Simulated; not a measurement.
B:
```
B
1.0
    2.92172     0.00000     0.00000
    0.00000     5.05462     0.00000
    0.00000     0.00000    33.00000
B
10
Direct
  0.00000   0.32938   0.45359
  0.00000   0.67062   0.45359
  0.50000   0.16268   0.45366
  0.50000   0.50000   0.45125
  0.50000   0.83732   0.45366
  0.00000   0.32938   0.54641
  0.00000   0.67062   0.54641
  0.50000   0.16268   0.54634
  0.50000   0.50000   0.54875
  0.50000   0.83732   0.54634
```
Free-standing layer in the xy plane with vacuum along z and no interaction between images.

Relaxed with r²SCAN+D4.

Problem. All from the unnamed program at the r²SCAN+D4 level (PAW), unless another level is named. Give the electronic character.

Solution. metallic.

Problem. Next, the work function?

Solution. 5.02 eV.

Space group Pmmm (bilayer, started AA). The layer was typed in or built on a layer type; whether it exists free-standing was not checked. The cell was relaxed with r²SCAN+D4 under the symmetry of its start; its stability against distortions is not shown here.

Potentials: the later of the program's two PAW sets.
